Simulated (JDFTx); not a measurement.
An input for JDFTx (a modified build) (AlRh(100), linear PCM (GLSSA13), water, 0.5 M NaCl; bohr, hartree) and the course of its log:

```
lattice \
  5.6263193854 0.0000000000 0.0000000000 \
  0.0000000000 5.6263193854 0.0000000000 \
  0.0000000000 0.0000000000 41.5739747418
coords-type Lattice
ion Al 0.0000000000 0.0000000000 -0.1353327270 0
ion Al 0.0000000000 0.0000000000 0.0000000000 0
ion Al 0.0000000000 0.0000000000 0.1353327270 0
ion Rh 0.5000000000 0.5000000000 -0.0676663640 0
ion Rh 0.5000000000 0.5000000000 0.0676663640 0
ion-species pseudo/al_pbe_v1.upf
ion-species pseudo/rh_pbe_v1.4.upf
elec-cutoff 20 100
elec-ex-corr gga-PBE
coulomb-interaction Slab 001
coulomb-truncation-embed 0 0 0
kpoint-folding 8 8 1
elec-smearing Fermi 0.01
elec-n-bands 31
target-mu -0.172354
electronic-scf nIterations 100 energyDiffThreshold 1e-07
fluid LinearPCM
pcm-variant GLSSA13
fluid-solvent H2O
fluid-cation Na+ 0.5
fluid-anion Cl- 0.5
fluid-minimize nIterations 400 knormThreshold 1e-12
wavefunction read f0.wfns
elec-initial-eigenvals f0.eigenvals
elec-initial-fillings read f0.fillings
fluid-initial-state f0.fluidState
dump-name f0_u4.$VAR
dump End State Ecomponents EigStats BandEigs Forces ElecDensity IonicPositions Fillings Kpoints Dtot FluidDebug BoundCharge FluidDensity
```

```
[one cycle in 5 is shown, and the last three; fluid-solver lines are left out]
	FillingsUpdate:  mu: -0.172354000  nElectrons: 37.173987
SCF: Cycle:  0   G: -161.823574786319625   dG: +1.009e+00   |Residual|: 1.310e-01   |deigs|: 9.719e-06
	FillingsUpdate:  mu: -0.172354000  nElectrons: 38.595798
SCF: Cycle:  5   G: -162.820405295766477   dG: -2.974e-02   |Residual|: 1.959e-02   |deigs|: 2.718e-03
	FillingsUpdate:  mu: -0.172354000  nElectrons: 38.468390
SCF: Cycle: 10   G: -162.794926048952703   dG: -9.077e-02   |Residual|: 3.082e-02   |deigs|: 4.067e-03
	FillingsUpdate:  mu: -0.172354000  nElectrons: 38.117658
SCF: Cycle: 15   G: -162.705915805922444   dG: +2.777e-02   |Residual|: 5.011e-02   |deigs|: 1.268e-03
	FillingsUpdate:  mu: -0.172354000  nElectrons: 37.637733
SCF: Cycle: 20   G: -162.656106859216436   dG: -7.478e-01   |Residual|: 7.001e-02   |deigs|: 2.996e-02
	FillingsUpdate:  mu: -0.172354000  nElectrons: 39.879381
SCF: Cycle: 25   G: -161.873501690506032   dG: +9.844e-01   |Residual|: 1.257e-01   |deigs|: 2.441e-02
	FillingsUpdate:  mu: -0.172354000  nElectrons: 37.562744
SCF: Cycle: 30   G: -162.605444701621764   dG: +6.142e-02   |Residual|: 7.934e-02   |deigs|: 6.107e-03
	FillingsUpdate:  mu: -0.172354000  nElectrons: 37.479147
SCF: Cycle: 35   G: -162.439973450147960   dG: +2.543e-01   |Residual|: 9.925e-02   |deigs|: 7.657e-03
	FillingsUpdate:  mu: -0.172354000  nElectrons: 30.803024
SCF: Cycle: 40   G: -139.865969678756102   dG: +5.571e+00   |Residual|: 7.048e-01   |deigs|: 4.662e-03
	FillingsUpdate:  mu: -0.172354000  nElectrons: 31.559128
SCF: Cycle: 45   G: -140.415758031547711   dG: -2.956e+01   |Residual|: 7.008e-01   |deigs|: 2.882e-02
	FillingsUpdate:  mu: -0.172354000  nElectrons: 37.108788
SCF: Cycle: 50   G: -162.796958751768187   dG: -1.843e-01   |Residual|: 1.055e-01   |deigs|: 4.506e-02
	FillingsUpdate:  mu: -0.172354000  nElectrons: 36.864972
SCF: Cycle: 55   G: -162.519144700799160   dG: +3.877e-01   |Residual|: 1.017e-01   |deigs|: 2.794e-02
	FillingsUpdate:  mu: -0.172354000  nElectrons: 36.994832
SCF: Cycle: 60   G: -162.698403525414960   dG: +5.948e-02   |Residual|: 9.097e-02   |deigs|: 9.163e-03
	FillingsUpdate:  mu: -0.172354000  nElectrons: 34.715276
SCF: Cycle: 65   G: -159.322678694072806   dG: +3.473e+00   |Residual|: 2.963e-01   |deigs|: 4.412e-02
	FillingsUpdate:  mu: -0.172354000  nElectrons: 36.861667
SCF: Cycle: 70   G: -162.841535195077313   dG: -9.737e+00   |Residual|: 9.738e-02   |deigs|: 4.375e-02
	FillingsUpdate:  mu: -0.172354000  nElectrons: 29.606547
SCF: Cycle: 75   G: -138.423801700128223   dG: -9.040e+01   |Residual|: 8.006e-01   |deigs|: 6.837e-02
	FillingsUpdate:  mu: -0.172354000  nElectrons: 36.537871
SCF: Cycle: 80   G: -162.830710909014840   dG: -2.836e-01   |Residual|: 9.838e-02   |deigs|: 1.039e-02
	FillingsUpdate:  mu: -0.172354000  nElectrons: 33.655242
SCF: Cycle: 85   G: -157.237854345580445   dG: -1.531e+00   |Residual|: 3.853e-01   |deigs|: 3.042e-03
	FillingsUpdate:  mu: -0.172354000  nElectrons: 33.360641
SCF: Cycle: 90   G: -156.834326460722593   dG: +5.987e-01   |Residual|: 4.103e-01   |deigs|: 2.005e-03
	FillingsUpdate:  mu: -0.172354000  nElectrons: 28.515389
SCF: Cycle: 95   G: -132.181459409202887   dG: +5.857e-01   |Residual|: 8.855e-01   |deigs|: 1.575e-03
	FillingsUpdate:  mu: -0.172354000  nElectrons: 28.233569
SCF: Cycle: 97   G: -131.050996877540172   dG: -4.178e+00   |Residual|: 9.040e-01   |deigs|: 6.041e-03
	FillingsUpdate:  mu: -0.172354000  nElectrons: 26.967712
SCF: Cycle: 98   G: -122.151297316243756   dG: +8.900e+00   |Residual|: 1.024e+00   |deigs|: 9.509e-03
	FillingsUpdate:  mu: -0.172354000  nElectrons: 26.346074
SCF: Cycle: 99   G: -111.752444176842630   dG: +1.040e+01   |Residual|: 1.082e+00   |deigs|: 7.636e-03
SCF: None of the convergence criteria satisfied after 100 iterations.
IonicMinimize: Iter:   0  G: -111.752444176842630  |grad|_K:  0.000e+00
IonicMinimize: Converged (|grad|_K<1.000000e-04).
```

This run gave no converged result. The electronic loop ended without meeting its threshold, so the last energy, electron count and forces aren't results.
